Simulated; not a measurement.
An input:

Input:
```yaml
crystal:
  lattice:
    - [3.57, 0.0, 0.0]
    - [0.0, 3.57, 0.0]
    - [0.0, 0.0, 7.558]
  atoms:
    - { symbol: Ga, position: [0.0, 0.5, 0.0839] }
    - { symbol: Ga, position: [0.5, 0.0, 0.9161] }
    - { symbol: Ca, position: [0.0, 0.5, 0.6503] }
    - { symbol: Ca, position: [0.5, 0.0, 0.3497] }
    - { symbol: N, position: [0.0, 0.5, 0.33] }
    - { symbol: N, position: [0.5, 0.0, 0.67] }
kpoints:
  mp_grid: { grid: [7, 7, 3] }
basis: { xc_grid: 2 }
hamiltonian:
  xc: pbesol
  pseudopotentials: { kind: paw }
scf:
  occupations: { method: gaussian, width: 0.05 }
relax:
  f_tol: 0.02
  max_steps: 150
  cell: {}
output: { eigenvalues: true }
```

### Question
How many symmetry operations and irreducible k-points will the run report?

### Answer
16 operations, 20 of 147 k-points.

### Question
With a cutoff of 420 eV, how many plane waves at Γ?

### Answer
1869.

It took very roughly 24 core-seconds on shared server cores.

Space group P4/nmm. The workflow started from an entry of the Crystallography Open Database (COD). Whether it is the stable phase at ambient conditions was not checked. Symmetry was held in the PBEsol relaxation; its stability against distortions is not shown here.

Potentials: the later of the program's two PAW sets.

The program is a plane-wave DFT code.
